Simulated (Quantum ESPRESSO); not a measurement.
pw.x input (Quantum ESPRESSO 7.5; PBE, PseudoDojo stringent norm-conserving files, scalar-relativistic):

```
&CONTROL
  calculation = 'scf'
  pseudo_dir = './pseudo'
  outdir = './out'
  tprnfor = .true.
  tstress = .true.
/
&SYSTEM
  ibrav = 0
  nat = 2
  ntyp = 2
  ecutwfc = 90.4
  ecutrho = 361.6
  occupations = 'smearing'
  smearing = 'fd'
  degauss = 0.002
  nbnd = 23
/
&ELECTRONS
  conv_thr = 2e-10
/
ATOMIC_SPECIES
Br 79.9040 Br.upf
Tl 204.3800 Tl.upf
CELL_PARAMETERS angstrom
  0.000000000000   3.278738803000   3.278738803000
  3.278738803000   0.000000000000   3.278738803000
  3.278738803000   3.278738803000   0.000000000000
ATOMIC_POSITIONS crystal
Br   0.500000000000   0.500000000000   0.500000000000
Tl   0.000000000000   0.000000000000   0.000000000000
K_POINTS automatic
8 8 8 0 0 0
```

End of the output:

```
     total energy              =    -652.99481120 Ry
     estimated scf accuracy    <       0.00000019 Ry
     total energy              =    -652.99481124 Ry
     estimated scf accuracy    <          3.4E-09 Ry
     total energy              =    -652.99481124 Ry
     estimated scf accuracy    <          3.6E-10 Ry
[...]
     the Fermi energy is     7.6996 ev
!    total energy              =    -652.99481124 Ry
     estimated scf accuracy    <          3.2E-11 Ry
     smearing contrib. (-TS)   =      -0.00000000 Ry
     internal energy E=F+TS    =    -652.99481124 Ry
     The total energy is F=E-TS. E is the sum of the following terms:
     one-electron contribution =    -406.03895112 Ry
     hartree contribution      =     199.27820906 Ry
     xc contribution           =    -113.35213414 Ry
     ewald contribution        =    -332.88193504 Ry
     convergence has been achieved in   9 iterations
     Forces acting on atoms (cartesian axes, Ry/au):
     atom    1 type  1   force =     0.00000000    0.00000000    0.00000000
     atom    2 type  2   force =    -0.00000000   -0.00000000   -0.00000000
     Total force =     0.000000     Total SCF correction =     0.000000
     Computing stress (Cartesian axis) and pressure
          total   stress  (Ry/bohr**3)                   (kbar)     P=       19.79
   0.00013452  -0.00000000  -0.00000000           19.79       -0.00       -0.00
  -0.00000000   0.00013452  -0.00000000           -0.00       19.79       -0.00
  -0.00000000  -0.00000000   0.00013452           -0.00       -0.00       19.79
```
In a gapped system the printed Fermi energy is only some level inside the gap.

Spin-orbit coupling is not included.

Geometry relaxed with PBEsol.
